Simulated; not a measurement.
A starting guess for MgB$_{2}$:

```xyz
3
Lattice="3.0850 0.0000 0.0000 -1.5425 2.6717 0.0000 0.0000 0.0000 3.5230" Properties=species:S:1:pos:R:3 pbc="T T T"
Mg     0.0000     0.0000     0.0000
B      0.0000     1.7811     1.7615
B      1.5425     0.8906     1.7615
```

**Question.** What pressure does DFT-r²SCAN with PAW potentials find here?

**Answer.** -2.2 GPa.

**Question.** Cell and atoms are relaxed under the start's symmetry. What changes?

**Answer.** The volume shrinks by 1.3 % and the energy changes by -1 meV/atom; space group P6/mmm. Structure at the end of this first relaxation, on a coarse k-mesh:
```xyz
3
Lattice="3.0681 0.0000 0.0000 -1.5340 2.6570 0.0000 0.0000 0.0000 3.5160" Properties=species:S:1:pos:R:3 pbc="T T T"
Mg     0.0000     0.0000     0.0000
B      0.0000     1.7713     1.7580
B      1.5340     0.8857     1.7580
```

The cell was relaxed with r²SCAN under the symmetry of its start.

Potentials: the later of the program's two PAW sets.
